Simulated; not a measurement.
Starting cell, TiPbO$_{3}$ (cubic perovskite):

```yaml
crystal:
  lattice:
    - [3.96654, 0.00000, 0.00000]
    - [0.00000, 3.96654, 0.00000]
    - [0.00000, 0.00000, 3.96654]
  atoms:
    - { symbol: Pb, position: [0.00000, 0.00000, 0.00000] }
    - { symbol: Ti, position: [0.50000, 0.50000, 0.50000] }
    - { symbol: O, position: [0.00000, 0.50000, 0.50000] }
    - { symbol: O, position: [0.50000, 0.50000, 0.00000] }
    - { symbol: O, position: [0.50000, 0.00000, 0.50000] }
```

In this cell atom 5 (O, nearest neighbour Ti at 1.983 Å; its periodic images, 4.0 Å or more away, move with it) is moved by s along Cartesian [110], unit vector (0.707, 0.707, 0.000); all other atoms and the cell stay fixed.

Calculation: PBE (plane waves to 420 eV, PAW, scalar-relativistic). k mesh 7×7×7 (Γ-centred), Fermi-Dirac smearing 0.05 eV. F∥ is the force on the atom along that direction. Spin-orbit coupling is left out, though Pb is heavy. The PAW data are the program's earlier set. This is a high-temperature form of TiPbO3. TiPbO3 is run without spin polarisation. TiPbO3 was relaxed with its symmetry unable to fall.

```tsv
s (Å)	F∥ (eV/Å)
-0.200	1.220
-0.160	0.933
-0.120	0.673
-0.080	0.436
-0.040	0.214
0.000	0.000
0.040	-0.214
0.080	-0.436
0.120	-0.673
0.160	-0.933
0.200	-1.220
```

**Question.** What is the force constant k = d²E/ds² of this move at s = 0?

**Answer.** 5.32 eV/Å². The forces along the line at the two nearest points give (0.214 − (-0.214)) / (2·0.040) = 5.35 eV/Å²; the next pair corrects for the finite step.

(A displaced cell: forces are minus the slopes of the energy, force constants its curvatures, and phonons follow from these.)
